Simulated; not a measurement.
The relaxed structure here is a generated cell of YGe2: the first start was made by placing the elements on the sites of a structure type, and the end was not matched to a known phase here, so it may be hypothetical.

A relaxed structure of YGe2. Space group Fddd (No. 70), AFLOW prototype A2B_oF24_70_e_a (C54, as in TiSi2). The numbers are results of r2SCAN (plane waves to 500 eV, PAW, scalar-relativistic), not measurements.

```xyz
6
Lattice="0.0000 4.7201 4.8959 2.7926 0.0000 4.8959 2.7926 4.7201 0.0000" Properties=species:S:1:pos:R:3 pbc="T T T"
Ge     2.7926     6.0183     4.8959
Ge     2.7926     3.4219     4.8959
Ge     4.1889     5.7820     7.3438
Ge     4.1889     8.3784     7.3438
Y      0.0000     0.0000     0.0000
Y      1.3963     2.3601     2.4479
```

| Quantity | Value |
|---|---|
| Volume per atom | 21.51 Å³ |
| Band gap | zero (metallic) |
| Density of states at the Fermi level | about 0.57 states/eV/atom (0.05 eV Fermi–Dirac broadening, 11×11×11 k-mesh) |
| Shortest distances | Ge–Ge 2.60 Å; Ge–Y 3.01 Å |
| k-mesh | 11×11×11 |

Band energies at high-symmetry points (eV from the Fermi level; labels of this space group; no spin-orbit coupling), from −5 eV up to 3.4 eV:

| point | energies |
|---|---|
| Γ | -4.35 -4.26 -2.52 -1.92 -1.90 -1.39 -1.10 -0.43 0.58 3.09 |
| Y | -3.70 -3.70 -1.71 -1.71 -1.36 -1.36 -0.47 -0.47 2.16 2.16 |
| T | -3.15 -3.15 -0.71 -0.71 -0.54 -0.54 0.16 0.16 1.21 1.21 2.77 2.77 |
| Z | -3.59 -3.59 -2.04 -2.04 -0.69 -0.69 0.25 0.25 0.77 0.77 2.33 2.33 |
| Σ0 | -3.97 -2.27 -1.68 -1.33 -0.66 0.56 0.59 0.62 0.73 1.70 2.15 3.05 |
| U0 | -3.97 -2.27 -1.68 -1.33 -0.66 0.56 0.59 0.62 0.73 1.70 2.15 3.05 |
| C0 | -3.16 -3.16 -1.54 -1.54 -1.30 -1.30 -0.83 -0.83 2.09 2.09 3.15 3.15 |
| A0 | -3.16 -3.16 -1.54 -1.54 -1.30 -1.30 -0.83 -0.83 2.09 2.09 3.15 3.15 |

No spin polarisation in the result.

The run could not lose the symmetry of its start; a randomly shaken copy of 12 atoms returns to this structure.
